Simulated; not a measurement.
MoPd (L1₀ or tetragonal B2), relaxed with PBE (plane waves, PAW): a = 2.715 Å, b = 2.715 Å, c = 4.139 Å, α = 90.00°, β = 90.00°, γ = 90.00°.

| Quantity | Result |
|---|---|
| ΔH_f (eV/atom) | 0.02 |
| B₀ by P(V) fit (GPa) | 229 |

Task: The same phase is relaxed and computed with r²SCAN in the same code. What are the cell and these values now?

Result: a = b = 2.696 Å, c = 4.127 Å, α = β = γ = 90.00°.

ΔH_f (eV/atom): 0.06
B₀ by P(V) fit (GPa): 247

Typed or built starts, not in the databases checked: MoPd, L1₀ or tetragonal B2. All cells were relaxed under the symmetry of their starts (and spin orders); stability against distortions was not tested throughout. Named crystals with no word on spin ran without spin polarisation. Spin–orbit coupling is left out wherever it is not named.

Potentials: the earlier of the program's two PAW sets. The files were generated under PBE; for other functionals the program regenerates the frozen cores, and for LDA and PBEsol the local potential too.

The program is a plane-wave DFT code.

Formation energies count from the lowest solids of the elements computed at the same level, not from gases.
